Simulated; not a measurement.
**A substitution in AcAs**

All numbers are results of PBEsol, scalar-relativistic (spin polarisation where moments were expected) in a plane-wave PAW code at 600 eV, Gaussian smearing of 0.05 eV, not measurements.

AcAs was relaxed to zero pressure in the PtS-type structure, built from a prototype.

It takes space group P4_2/mmc (No. 131, tetragonal). The conventional cell has a = 5.407 Å, b = 5.407 Å, c = 5.753 Å, α = 90.00°, β = 90.00°, γ = 90.00°. Ac (site symmetry mmm) has 4 As at 3.06 Å as nearest neighbours. Around As (site symmetry -4m2) lie 2 As at 2.88 Å and 4 Ac at 3.06 Å. Neighbours are those within 15 % of a site's shortest distance, so a longer bond may be listed from one end only.

Results for AcAs: a (Å) 5.407, c (Å) 5.753, V (Å³/atom) 42.05, shortest unlike bond (Å) 3.06, gap (eV) metal, B0 (GPa) 42, E_f (eV/atom) -0.50.

All As is replaced by P and the cell relaxed again in the same space group. What comes out?

AcP: a (Å) 5.314, c (Å) 5.416, V (Å³/atom) 38.23, shortest unlike bond (Å) 2.98, gap (eV) metal, B0 (GPa) 45, E_f (eV/atom) -0.53.

The volume changes by −9.1 %, or −3.1 % in mean length, and the shortest unlike bond by -0.08 Å. The bulk modulus goes from 42.4 to 45.4 GPa.

Whether AcAs and AcP form in this structure isn't claimed. The heavy elements are treated without spin–orbit coupling. The PAW datasets are PBE ones. E_f is the formation energy from the elements run alike, at 0 K, without zero-point energy or dispersion between the molecules, chains or layers of the solid elements; it is good to about 0.01 eV/atom as a calculation.

All runs used the PAW datasets of the set soft_2.

Wall-clock times with 4 atoms in the input, where recorded: PBEsol fixed-volume relaxation (8 runs), 13 to 24 s each; PBEsol single point (2 runs), 25 to 30 s each. They ran on 4 threads of Arm Neoverse V1 or Intel Xeon Platinum 8375C (Ice Lake). Launch command: `dft run input.yaml --threads 4 --pin off --max-ram 4096MiB --backend cpu --events-out ev --progress --plain --runs-dir out`. Each time covers all that its run computed. The hosts were shared, so the times are rough. The program was a development build.
